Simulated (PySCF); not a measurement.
A molecule has these computed properties:

| Property | Result |
|---|---|
| mean static polarisability (ωB97X/def2-TZVPD, PySCF; gas phase, geometry PBE0-D3(BJ)/def2-TZVP) | 38.6 bohr³ |
| mean static polarisability (PBE/def2-TZVPD, PySCF; gas phase, geometry PBE0-D3(BJ)/def2-TZVP) | 40.9 bohr³ |
| mean static polarisability (CAM-B3LYP/def2-TZVPD, PySCF; gas phase, geometry r2SCAN-D4/def2-TZVP) | 37.7 bohr³ |
| dipole moment (ωB97X/def2-TZVPD, PySCF; gas phase, geometry PBE0-D3(BJ)/def2-TZVP) | 3.30 D |
| dipole moment (CAM-B3LYP/def2-TZVPD, PySCF; gas phase, geometry r2SCAN-D4/def2-TZVP) | 3.53 D |
| dipole moment (PBE/def2-TZVPD, PySCF; gas phase, geometry PBE0-D3(BJ)/def2-TZVP) | 3.01 D |

### Question
Which substance is it?
A. HBF (SMILES [BH]F, multiplicity 2)
B. F2In (SMILES [F][In][F], multiplicity 2)
C. CCl2F (SMILES F[C](Cl)Cl, multiplicity 2)
D. Cl2In (SMILES [Cl][In][Cl], multiplicity 2)

### Answer
B, F2In (SMILES [F][In][F], multiplicity 2). The others differ: Cl2In (SMILES [Cl][In][Cl], multiplicity 2) has mean static polarisability 76.0 bohr³ (PBE/def2-TZVPD, PySCF; gas phase, geometry B3LYP-D3(BJ)/def2-TZVP) and mean static polarisability 71.1 bohr³ (ωB97X/def2-TZVPD, PySCF; gas phase, geometry r2SCAN-D4/def2-TZVP); CCl2F (SMILES F[C](Cl)Cl, multiplicity 2) has dipole moment 0.28 D (PBE/def2-TZVPD, PySCF; gas phase, geometry TPSSh-D3(BJ)/def2-SVP) and dipole moment 0.33 D (ωB97X/def2-TZVPD, PySCF; gas phase, geometry TPSSh-D3(BJ)/def2-SVP); HBF (SMILES [BH]F, multiplicity 2) has dipole moment 0.58 D (PBE/def2-TZVPD, PySCF; gas phase, geometry PBE0-D3(BJ)/def2-TZVPD) and dipole moment 0.64 D (ωB97X/def2-TZVPD, PySCF; gas phase, geometry PBE0-D3(BJ)/def2-TZVPD).
